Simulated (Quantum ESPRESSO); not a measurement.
Electric field gradients in ZnSe (changed cell)

```yaml
crystal:
  lattice:
    - [0.00000, 2.77580, 2.86077]
    - [2.86077, 0.00000, 2.86077]
    - [2.86077, 2.77580, 0.00000]
  atoms:
    - { symbol: Zn, position: [0.00000, 0.00000, 0.00000] }
    - { symbol: Se, position: [0.75000, 0.75000, 0.75000] }
```
The cell was made here from a computed Materials Project entry: strained by -2 % along the cube axis and by +1 % across it, atoms relaxed (PBE without dispersion, pw.x of a modified build of Quantum ESPRESSO, symmetry kept). The parent is ZnSe in F-43m. Stability against distortions was not tested.

Convention: |Vzz| is the largest principal value, η_Q = (Vxx − Vyy)/Vzz, |C_Q| = |eQVzz/h|. Cores are frozen. Against all-electron runs on small test molecules, this scheme's |Vzz| missed by +4 % on Zn. Se had no test against all-electron runs.

Quadrupole moments taken as inputs (sizes, barn, from the tables of PySCF and pymatgen): ⁶⁷Zn 0.15.

Question: What do the calculations give at each independent site (field gradients by the PAW reconstruction of the field gradient on a scalar-relativistic PBE ground state (Quantum ESPRESSO, JTH datasets), 20 Ha, k-mesh 7×7×7 through Γ)?

Answer: 
```csv
site,site symmetry,Vzz (10²¹ V/m²),η_Q,∣C_Q∣ (MHz)
Zn (atom 1),-4m2,0.49,0.00,1.78 (⁶⁷Zn)
Se (atom 2),-4m2,-1.23,0.00,–
```
